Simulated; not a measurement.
FeBiO3:
```yaml
crystal:
  lattice:
    - [2.78473, 1.60777, 4.46957]
    - [-2.78473, 1.60777, 4.46957]
    - [0.00000, -3.21553, 4.46957]
  atoms:
    - { symbol: Bi, position: [0.27200, 0.27200, 0.27200] }
    - { symbol: Bi, position: [0.72800, 0.72800, 0.72800] }
    - { symbol: Fe, position: [0.00000, 0.00000, 0.00000] }
    - { symbol: Fe, position: [0.50000, 0.50000, 0.50000] }
    - { symbol: O, position: [0.82686, 0.67083, 0.27438] }
    - { symbol: O, position: [0.27438, 0.82686, 0.67083] }
    - { symbol: O, position: [0.67083, 0.27438, 0.82686] }
    - { symbol: O, position: [0.17314, 0.32917, 0.72562] }
    - { symbol: O, position: [0.72562, 0.17314, 0.32917] }
    - { symbol: O, position: [0.32917, 0.72562, 0.17314] }
```
The run is spin-polarised; directions of the spins, atom by atom: 0 0 ↑ ↓ 0 0 0 0 0 0.

Tensor components refer to the Cartesian frame of this cell.

Task: Give the high-frequency dielectric tensor and the Born effective charge tensors of the independent atoms from DFPT, DFT-PBEsol with PAW potentials.

Result: 
ε∞:
```
15.3  0.00  0.00
0.00  15.3  0.00
0.00  0.00  13.5
```
Z* of atom 1 (Bi), rows: field, columns: displacement, in e:
```
 5.34  -0.12   0.00
 0.12   5.34   0.00
 0.00   0.00   3.88
```
Z* of atom 3 (Fe), rows: field, columns: displacement, in e:
```
 6.04  -0.76   0.00
 0.76   6.04   0.00
 0.00   0.00   4.47
```
Z* of atom 4 (Fe), rows: field, columns: displacement, in e:
```
 4.42   0.84   0.00
-0.84   4.42   0.00
 0.00   0.00   6.38
```
Z* of atom 5 (O), rows: field, columns: displacement, in e:
```
-3.37  -0.22   0.10
-0.27  -3.68  -0.62
-0.16  -0.52  -3.10
```

Space group R-3. The start of the workflow was typed in or built on a structure type; neither database checked (COD, Materials Project) lists it. It is not the phase usual at ambient conditions (space group No. 161). The PBEsol relaxation kept the symmetry of its start, as lowered by the spin order; its stability against distortions is not shown here. The final state is antiferromagnetic, chosen from 5 collinear starts compared on coarse meshes (ties went to the first, and starts can fall back to one state), not a proven ground state. No Hubbard U is applied. Spin–orbit coupling is left out wherever it is not named.

Potentials: the earlier of the program's two PAW sets. The files were generated under PBE; for other functionals the program regenerates the frozen cores, and for LDA and PBEsol the local potential too.
